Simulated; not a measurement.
### Question
Monolayer Ir (flat triangular-type, P6/mmm in the vacuum cell, 1 atoms) is relaxed with plane-wave PAW PBE. What in-plane lattice constant results?

### Answer
a = 2.563 Å.

Electronic character: metallic. Work function: 6.34 eV. Magnetic order: ferromagnetic. Net moment: 0.32 μB per atom.

The layer was typed in or built on a layer type; whether it exists free-standing was not checked. It is flat by the symmetry kept. The cell was relaxed with PBE under the symmetry of its start; whether a distortion lowers the energy is not shown. Spin order of the final state: ferromagnetic, the only order run, not a proven ground state. The cell computed holds one magnetic atom, so no antiferromagnetic order was within reach. Spin–orbit coupling is left out wherever it is not named.

Potentials: the later of the program's two PAW sets.
